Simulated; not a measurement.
MgTl:
```
MgTl
1.0
    3.69458     0.00000     0.00000
    0.00000     3.69458     0.00000
    0.00000     0.00000     3.69458
Mg Tl
1 1
Direct
  0.00000   0.00000   0.00000
  0.50000   0.50000   0.50000
```

Relaxed with PBE in a plane-wave PAW code. Indices refer to the conventional cell of Pm-3m, a = 3.695 Å, b = 3.695 Å, c = 3.695 Å, α = 90.00°, β = 90.00°, γ = 90.00°.

Simulate the powder diffraction pattern (Cu Kα, λ = 1.54184 Å; lines above 1 %) up to 2θ = 90°.

Simulated powder pattern, Cu Kα, λ = 1.54184 Å (kinematic, ideal powder, no thermal factors, no anomalous dispersion; the 30 strongest lines at most, above 1 %, up to 2θ = 90°):

| 2θ (°) | d (Å) | I/Imax (%) | hkl |
|---|---|---|---|
| 24.09 | 3.695 | 72 | (100) |
| 34.33 | 2.612 | 100 | (110) |
| 42.37 | 2.133 | 23 | (111) |
| 49.33 | 1.847 | 18 | (200) |
| 55.63 | 1.652 | 31 | (210) |
| 61.48 | 1.508 | 38 | (211) |
| 72.34 | 1.306 | 12 | (220) |
| 77.51 | 1.232 | 16 | (221)+(300) |
| 82.58 | 1.168 | 17 | (310) |
| 87.59 | 1.114 | 9.7 | (311) |

The workflow started from an entry of the Crystallography Open Database (COD). Its standing as an ambient phase is unchecked. The PBE relaxation kept the symmetry of its start; its stability against distortions is not shown here. Scalar-relativistic: spin–orbit coupling is off unless named, which matters more the heavier the elements.

Potentials: the later of the program's two PAW sets.
